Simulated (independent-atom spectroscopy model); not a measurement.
**MgMn₃CoO₈: X-ray fluorescence**

Material: MgMn₃CoO₈, density 4.204 g/cm³ (from a DFT-relaxed cell). Calculated with the Sherman equation for a thick sample under monochromatic light: primary fluorescence only, ideal detector. Only a fixed set of main lines is modelled (Kα, Kβ; from Sc Lℓ, Lη, Lα, Lβ1-4,6,15, Lγ1-3; from Gd Mα and Mβ, which are rough), and Siegbahn partners within 80 eV are merged at their weighted mean. Lines under 1 keV or 0.3 % are left out.

Conditions: 59.54 keV photons, incidence 30°, take-off 60° from the surface.

```tsv
energy (keV)	assignment	relative intensity	depth (μm)
5.895	Mn Kα1,2	100.0	31
6.490	Mn Kβ1,3	17.4	40
6.925	Co Kα1,2	19.2	11
7.649	Co Kβ1,3	3.3	14
```

The depth is the 1/e sampling depth of each line in this geometry.

No peak is listed for Mg, O: its lines are not excited, lie outside the range or fall under the cut.
